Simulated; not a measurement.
HfRh (CsCl type, Pm-3m) at seven volumes, plane-wave PAW PBE, scaled uniformly. One row is withheld.

```tsv
V (Å³/atom)	P (GPa)
15.967	20.03
16.493	12.25
17.019	?
17.546	0.00
18.072	-4.84
18.599	-8.99
19.125	-12.55
```

Fit the shown pressures and predict the withheld one.

P = (3/2)B₀(x^(7/2) − x^(5/2))[1 + (3/4)(B′ − 4)(x − 1)] with x = (V₀/V)^(2/3). Least squares on the six rows gives V₀ = 17.545 Å³/atom, B₀ = 174 GPa, B′ = 4.19. At V = 17.019, x = 1.0205 and P = 5.65 GPa. The run itself gave 5.64 GPa.

The first step of the workflow began from a Materials Project structure, measured or hypothetical; the Crystallography Open Database files this formula in space group No. 221, but the cells were not matched. Whether it is the stable phase at ambient conditions was not checked. The PBE relaxation kept the symmetry of its start; of distortions, only those at the zone centre were tested. No spin polarisation was allowed. Spin–orbit coupling is left out wherever it is not named.

Potentials: the later of the program's two PAW sets.
